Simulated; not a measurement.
## Two states of NiF3

```
Ni F
1.0
     4.83524    0.00000    0.00000
    -2.41762    4.18744    0.00000
    -2.41762    1.39581    4.38913
Ni F
2 6
Direct
  0.00000 0.00000 0.00000
  0.50000 0.50000 0.50000
  0.88380 0.75000 0.75000
  0.25000 0.38380 0.75000
  0.61620 0.11620 0.75000
  0.11620 0.25000 0.25000
  0.75000 0.61620 0.25000
  0.38380 0.88380 0.25000
```

The numbers come from plane-wave PAW DFT: r2SCAN, 500 eV, 5×5×5 Γ-centred k points, fermi-dirac occupations (width 0.1387 eV). Nothing was relaxed.

State A: Ni1 up, Ni2 up (collinear spin). State B: no moments (no spin polarisation).

Which state is lower, and how do they differ?

State A is lower by 109.9 meV an atom at zero smearing; in free energy at this smearing B lies +99.4 meV an atom from A.

| state | free energy (meV/atom) | largest moment in a small sphere (μB) | net moment (μB/cell) | gap on mesh (eV) | pressure (GPa) | largest force (eV/Å) |
| --- | --- | --- | --- | --- | --- | --- |
| A | 0.0 | 0.97 | 2.05 | 0.09 (under the smearing) | -6.2 | 0.27 |
| B | 99.4 | 0.00 | 0.00 | metal | -7.7 | 0.37 |

Origin: a known structure type with other elements, at an estimated volume, so it need not be a known compound. Caveats: semilocal functionals often miss the gap of such magnets; the k mesh is coarse if the cell is a metal.

Cost: of two timed runs behind this (inputs of 8 atoms), the shorter took 59 s of wall time and the longer 1.7 min, on one thread (processor not recorded). The program was a development build.
